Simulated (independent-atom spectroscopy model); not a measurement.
X-ray reflectivity of Si₃N₄ / HfO₂ / GaAs

Simulated: specular X-ray reflectivity by Parratt recursion with Névot-Croce roughness and Henke factors; no beam divergence or background; θ is the grazing angle of incidence, not 2θ. Photon energy 8047.8 eV; layers from the top.

| layer | density (g/cm³) | thickness (nm) | roughness of its top (nm) |
| --- | --- | --- | --- |
| Si₃N₄ | 2.93 | 4.09 | 0.14 |
| HfO₂ | 9.53 | 5.83 | 0.36 |
| GaAs | 5.32 | substrate | 0.6 |

(θ (°), log₁₀ R): (0.100, -0.01), (0.150, -0.01), (0.200, -0.02), (0.250, -0.03), (0.300, -0.07), (0.350, -0.31), (0.400, -0.58), (0.450, -0.91), (0.500, -1.29), (0.550, -1.70), (0.600, -2.06), (0.650, -2.29), (0.700, -2.45), (0.750, -2.62), (0.800, -2.86), (0.850, -3.12), (0.900, -3.25), (0.950, -3.14), (1.000, -2.98), (1.050, -2.89), (1.100, -2.86), (1.150, -2.90), (1.200, -3.00), (1.250, -3.15), (1.300, -3.37), (1.350, -3.67), (1.400, -4.04), (1.450, -4.47), (1.500, -4.84), (1.550, -5.00), (1.600, -5.14), (1.650, -5.53), (1.700, -6.87), (1.750, -5.60), (1.800, -4.95), (1.850, -4.61), (1.900, -4.42), (1.950, -4.33), (2.000, -4.29), (2.050, -4.31), (2.100, -4.37), (2.150, -4.46), (2.200, -4.56), (2.250, -4.65), (2.300, -4.74), (2.350, -4.81), (2.400, -4.89), (2.450, -5.00), (2.500, -5.15), (2.550, -5.36)

The reflectivity stays below one half from 0.35° on. Away from its ends the grid shows 2 minima deeper than 0.02 in log₁₀ R, and log₁₀ R is -5.4 at 2.55°.
